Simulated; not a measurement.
The relaxed structure here is a generated cell of Ir: the first start was made by placing the elements on the sites of a structure type, and the end was not matched to a known phase here, so it may be hypothetical. Known forms of Ir include space group No. 225.

One stationary structure of Ir. These are PBE (plane waves to 420 eV, PAW, scalar-relativistic) values and carry that method's errors.

```cif
data_Ir2
_chemical_formula_sum 'Ir2'
_space_group_name_H-M_alt 'P 1'
_space_group_IT_number 1
_cell_length_a 4.03273
_cell_length_b 4.03273
_cell_length_c 4.03273
_cell_angle_alpha 130.283
_cell_angle_beta 130.283
_cell_angle_gamma 72.955
loop_
_space_group_symop_operation_xyz
  'x, y, z'
loop_
_atom_site_label
_atom_site_type_symbol
_atom_site_fract_x
_atom_site_fract_y
_atom_site_fract_z
_atom_site_occupancy
Ir1 Ir 0.81083 0.81083 0.00000 1
Ir2 Ir 0.18917 0.18917 0.00000 1
```

**Question.** Determine the symmetry and give the standard cell with its independent sites.

**Answer.** Space group I4/mmm (No. 139); a = b = 3.391 Å, c = 6.485 Å, α = β = γ = 90.00°

| atom | site | symmetry | x | y | z |
|---|---|---|---|---|---|
| Ir | 4e | 4mm | 0.0000 | 0.0000 | 0.1892 |

This is the AFLOW prototype A_tI4_139_e (as in Si).

**Question.** Give the shortest distances between elements (the closest pairs, up to four, under 3.6 Å).

**Answer.** Ir–Ir 2.45 Å.

```json
{
  "volume_per_atom": "18.64 Å³",
  "density": "17.12 g/cm³",
  "band_gap": "no gap (metallic)",
  "Density of states at the Fermi level": "about 1.3 states/eV/atom (0.05 eV Fermi–Dirac broadening, 19×19×19 k-mesh)"
}
```

No spin polarisation in the result.

The run could not lose the symmetry of its start, so the end can be a saddle point.
